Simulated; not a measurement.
GaAs:
```
GaAs
1.0
    3.31246     0.00000     0.00000
    0.00000     3.31246     0.00000
    0.00000     0.00000     3.31246
Ga As
1 1
Direct
  0.00000   0.00000   0.00000
  0.50000   0.50000   0.50000
```

Relaxed with PBEsol. Special points in fractions of this cell's reciprocal vectors: Γ (0.000, 0.000, 0.000); X (0.000, 0.500, 0.000); M (0.500, 0.500, 0.000); R (0.500, 0.500, 0.500).

Problem. List the band energies nearest the Fermi level at these points for DFT-PBEsol with PAW potentials.

Solution. In eV from the Fermi level; about four levels below and three above (degenerate sets whole), none deeper than 8.9 eV; … stands for higher levels left out; points with the same levels are listed once.

| k | below | above |
|---|---|---|
| Γ | -1.95 -0.67 -0.67 -0.67 | 4.76 4.76 … |
| X | -8.51 | 1.44 1.44 2.86 |
| M | -5.41 -5.41 -4.77 | 2.39 7.24 7.27 7.27 |
| R | -2.13 -0.57 -0.57 -0.57 | … |

Space group Pm-3m (CsCl type). A made-up cell: these elements were put on the sites of a structure type; neither database checked (COD, Materials Project) lists it. It is not the phase usual at ambient conditions (space group No. 216). The cell was relaxed with PBEsol under the symmetry of its start. At this level the phase is mechanically unstable. Spin–orbit coupling is left out wherever it is not named.

Potentials: the earlier of the program's two PAW sets. The files were generated under PBE; for other functionals the program regenerates the frozen cores, and for LDA and PBEsol the local potential too.
